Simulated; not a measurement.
Starting cell, CsICl₂ (space group R-3m):

```yaml
crystal:
  lattice:
    - [6.01180, 3.47092, 8.01199]
    - [-3.00590, 1.73546, 4.00600]
    - [0.00000, -3.47092, 4.00600]
  atoms:
    - { symbol: Cs, position: [0.00000, 0.00000, 0.00000] }
    - { symbol: Cs, position: [0.50000, 0.00000, 0.00000] }
    - { symbol: I, position: [0.25000, 0.50000, 0.50000] }
    - { symbol: I, position: [0.75000, 0.50000, 0.50000] }
    - { symbol: Cl, position: [0.35506, 0.71013, 0.71013] }
    - { symbol: Cl, position: [0.85506, 0.71013, 0.71013] }
    - { symbol: Cl, position: [0.14494, 0.28987, 0.28987] }
    - { symbol: Cl, position: [0.64494, 0.28987, 0.28987] }
```

A phonon eigenvector at L = (0.5, 0.0, 0.0) is frozen into this cell: atom i moves by Q times the vector below, so Q is the largest atomic displacement, in Å. The cell is held. (q is in reciprocal vectors of the primitive cell; the cell shown is doubled to hold the pattern.)

| atom | x | y | z |
|---|---|---|---|
| I3 | -0.016 | -0.009 | 0.535 |
| I4 | 0.016 | 0.009 | -0.535 |
| Cl5 | -0.073 | -0.042 | -0.996 |
| Cl6 | 0.073 | 0.042 | 0.996 |
| Cl7 | -0.073 | -0.042 | -0.996 |
| Cl8 | 0.073 | 0.042 | 0.996 |

Atoms not listed stay in place.

These are LDA (plane waves to 420 eV, PAW, scalar-relativistic) values and carry that method's errors. k mesh 4×7×7 (Γ-centred), Fermi-Dirac smearing 0.05 eV. Energies are smeared free energies. Compression counts positive. CsICl2 was relaxed with its symmetry unable to fall. Spin-orbit coupling is left out, though I is heavy. The zero of ΔE is the undisplaced structure.

| Q (Å) | P (GPa) | −dE/dQ from forces (eV/Å) | ΔE (meV/cell) |
|---|---|---|---|
| -0.280 | 5.3 | 23.150 | 2506 |
| -0.233 | 3.5 | 16.463 | 1590 |
| -0.187 | 2.1 | (withheld) | (withheld) |
| -0.140 | 1.2 | (withheld) | 500 |
| -0.093 | 0.5 | 4.717 | 213 |
| -0.047 | 0.1 | 2.240 | 52 |
| 0.000 | 0.0 | 0.000 | 0 |
| 0.047 | 0.1 | -2.240 | 52 |
| 0.093 | 0.5 | -4.717 | 213 |
| 0.140 | 1.2 | (withheld) | 500 |
| 0.187 | 2.1 | (withheld) | (withheld) |
| 0.233 | 3.5 | -16.463 | 1590 |
| 0.280 | 5.3 | -23.150 | 2506 |

### Question
What belongs in the gaps?

### Answer

- -0.187, −dE/dQ from forces (eV/Å): 11.478
- -0.187, ΔE (meV/cell): 943
- -0.140, −dE/dQ from forces (eV/Å): 7.692
- 0.140, −dE/dQ from forces (eV/Å): -7.692
- 0.187, −dE/dQ from forces (eV/Å): -11.478
- 0.187, ΔE (meV/cell): 943

(A displaced cell: forces are minus the slopes of the energy, force constants its curvatures, and phonons follow from these.)
